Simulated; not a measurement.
TeO$_{2}$:
Space group P2₁2₁2₁ (No. 19); a = 4.502 Å, b = 5.142 Å, c = 8.841 Å, α = 90.00°, β = 90.00°, γ = 90.00°

```json
[
 {"atom": "Te", "site": "4a", "symmetry": "1", "x": "0.3850", "y": "0.0451", "z": "0.6039"},
 {"atom": "O", "site": "4a", "symmetry": "1", "x": "0.2804", "y": "0.3576", "z": "0.4593"},
 {"atom": "O", "site": "4a", "symmetry": "1", "x": "0.1598", "y": "0.7559", "z": "0.2803"}
]
```

Relaxed with PBE.

### Question
Which orbitals make up the states near the band edges in DFT-PBE with PAW potentials?

### Answer
Top 1 eV of the valence band: O 2p 80 %, Te 5p 9 %, Te 5s 9 %. Bottom 1 eV of the conduction band: Te 5p 66 %, O 2p 17 %, O 2s 10 %, outside the projected shells 5 %. Projections are on Löwdin-orthogonalised atomic valence shells; empty p or d shells of many metals are not among them.

### Question
Tabulate the density of states.

### Answer
States/eV per cell of 12 atoms, in 0.25 eV bins, energy from the valence-band maximum.

```
E (eV)  total   O 2p  Te 5p  Te 5s
------  -----  -----  -----  -----
-7.85    0.70   0.16   0.06   0.35
-7.60    0.41   0.09   0.03   0.21
-7.35    0.26   0.05   0.02   0.14
-7.10    0.07   0.01   0.00   0.04
-6.85    0.00   0.00   0.00   0.00
-6.60    0.00   0.00   0.00   0.00
-6.35    1.29   0.84   0.42   0.01
-6.10    4.35   2.80   1.38   0.06
-5.85    6.64   4.26   2.07   0.13
-5.60    5.33   3.32   1.64   0.19
-5.35    5.44   3.31   1.64   0.26
-5.10    5.03   3.09   1.50   0.22
-4.85    4.23   2.58   1.28   0.17
-4.60    4.14   2.45   1.31   0.17
-4.35    6.59   4.11   1.94   0.18
-4.10    4.99   3.19   1.40   0.15
-3.85    5.15   3.32   1.34   0.22
-3.60    8.60   5.92   1.92   0.28
-3.35    6.07   4.39   1.19   0.13
-3.10    9.31   6.97   1.62   0.15
-2.85    4.83   3.65   0.78   0.12
-2.60    9.99   7.88   1.30   0.26
-2.35    5.30   4.46   0.49   0.09
-2.10    7.79   7.11   0.33   0.09
-1.85   14.38  13.19   0.54   0.20
-1.60   12.56  11.60   0.43   0.21
-1.35   16.51  15.36   0.52   0.28
-1.10   14.15  13.21   0.41   0.26
-0.85   13.03  11.53   0.63   0.62
-0.60    5.61   4.26   0.61   0.59
-0.35    7.80   5.63   1.02   0.93
-0.10    2.90   2.08   0.35   0.39
0.15     0.00   0.00   0.00   0.00
0.40     0.00   0.00   0.00   0.00
0.65     0.00   0.00   0.00   0.00
0.90     0.00   0.00   0.00   0.00
1.15     0.00   0.00   0.00   0.00
1.40     0.00   0.00   0.00   0.00
1.65     0.00   0.00   0.00   0.00
1.90     0.00   0.00   0.00   0.00
2.15     0.00   0.00   0.00   0.00
2.40     0.00   0.00   0.00   0.00
2.65     0.00   0.00   0.00   0.00
2.90     0.08   0.01   0.05   0.00
3.15     2.73   0.40   1.85   0.03
3.40     8.78   1.44   5.85   0.11
3.65     4.70   0.86   3.09   0.04
3.90     4.97   0.98   3.16   0.07
4.15     6.05   1.31   3.77   0.09
4.40     4.44   1.05   2.71   0.07
4.65     5.13   1.29   3.08   0.10
4.90     6.19   1.68   3.57   0.19
5.15     4.61   1.29   2.62   0.16
5.40     1.58   0.46   0.86   0.08
5.65     8.90   2.71   4.85   0.37
5.90     5.83   1.79   3.20   0.22
6.15     6.88   2.17   3.66   0.31
6.40     9.23   2.96   4.86   0.47
6.65    11.25   3.65   5.92   0.58
6.90     4.07   1.36   2.06   0.28
7.15     0.58   0.20   0.28   0.05
7.40     0.00   0.00   0.00   0.00
7.65     0.04   0.00   0.00   0.00
```

Space group P2_12_12_1. The workflow started from a Materials Project entry (that database holds measured and hypothetical structures alike); the Crystallography Open Database files this formula in space group No. 19, but the cells were not matched. Its standing as an ambient phase is unchecked. Symmetry was held in the PBE relaxation; its stability against distortions is not shown here. Scalar-relativistic: spin–orbit coupling is off unless named, which matters more the heavier the elements.

Potentials: the earlier of the program's two PAW sets.
